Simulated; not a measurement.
ZrO$_{2}$:
```
CELL_PARAMETERS angstrom
      5.28672     0.00000     0.00000
      0.00000     5.07216     0.00000
      0.00000     0.00000     5.09777
ATOMIC_POSITIONS crystal
  Zr 0.03050 0.73358 0.74881
  Zr 0.96950 0.26642 0.24881
  Zr 0.46950 0.73358 0.24881
  Zr 0.53050 0.26642 0.74881
  O  0.22921 0.46375 0.50010
  O  0.77079 0.53625 0.00010
  O  0.27079 0.46375 0.00010
  O  0.72921 0.53625 0.50010
  O  0.36589 0.93233 0.60710
  O  0.63411 0.06767 0.10710
  O  0.13411 0.93233 0.10710
  O  0.86589 0.06767 0.60710
```

Cartesian axes are those of the cell as given.

Problem. Give the high-frequency dielectric tensor and the Born effective charge tensors of the independent atoms from DFPT, DFT-r²SCAN with PAW potentials.

Solution. 
ε∞:
```
4.92  0.00  0.00
0.00  5.23  0.00
0.00  0.00  4.97
```
Z* of atom 1 (Zr), rows: field, columns: displacement, in e:
```
 5.26  -0.03   0.03
 0.35   5.69  -0.18
-0.06  -0.27   5.20
```
Z* of atom 5 (O), rows: field, columns: displacement, in e:
```
-2.72  -0.15  -0.24
-0.12  -2.63  -0.32
-0.27  -0.24  -2.61
```
Z* of atom 9 (O), rows: field, columns: displacement, in e:
```
-2.54  -1.02   0.29
-0.80  -3.06  -0.78
 0.31  -0.77  -2.59
```

Static charges for comparison (Bader): Zr1 +2.69, O5 -1.35, O9 -1.34 e. Born charges measure polarisation by displacement and can exceed these by far.

Space group Pca2_1. Symmetry was held in the r²SCAN relaxation. The run is not spin-polarised. Scalar-relativistic: spin–orbit coupling is off unless named, which matters more the heavier the elements.

Potentials: the earlier of the program's two PAW sets. The files were generated under PBE; for other functionals the program regenerates the frozen cores, and for LDA and PBEsol the local potential too.
